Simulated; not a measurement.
The end point of a relaxation of InAs. Level of theory: PBE (plane waves to 420 eV, PAW, scalar-relativistic).

```cif
data_AsIn
_chemical_formula_sum 'As1 In1'
_space_group_name_H-M_alt 'P 1'
_space_group_IT_number 1
_cell_length_a 4.06685
_cell_length_b 4.06685
_cell_length_c 4.06685
_cell_angle_alpha 60.000
_cell_angle_beta 60.000
_cell_angle_gamma 60.000
loop_
_space_group_symop_operation_xyz
  'x, y, z'
loop_
_atom_site_label
_atom_site_type_symbol
_atom_site_fract_x
_atom_site_fract_y
_atom_site_fract_z
_atom_site_occupancy
As1 As 0.50000 0.50000 0.50000 1
In1 In 0.00000 0.00000 0.00000 1
```

Question: Find the space group and the Wyckoff positions (tolerance 0.01 Å).

Answer: Space group Fm-3m (No. 225); a = 5.7514 Å, b = 5.7514 Å, c = 5.7514 Å, α = 90.00°, β = 90.00°, γ = 90.00°

```csv
atom,site,symmetry,x,y,z
As,4b,m-3m,0.5000,0.5000,0.5000
In,4a,m-3m,0.0000,0.0000,0.0000
```

This is the rock salt type.

Question: Give the shortest distances between elements (the closest pairs, up to four, under 3.6 Å).

Answer: As–In 2.88 Å.

The volume per atom is 23.78 Å³ and the band gap comes out as zero (metallic). The density of states at the Fermi level is about 0.59 states/eV/atom (0.05 eV Fermi–Dirac broadening, 14×14×14 k-mesh).

No spin polarisation in the result.

The run could not lose the symmetry of its start.

The relaxed structure has the type that InAs is known to take under pressure; here it was relaxed at zero pressure, from a generated start.
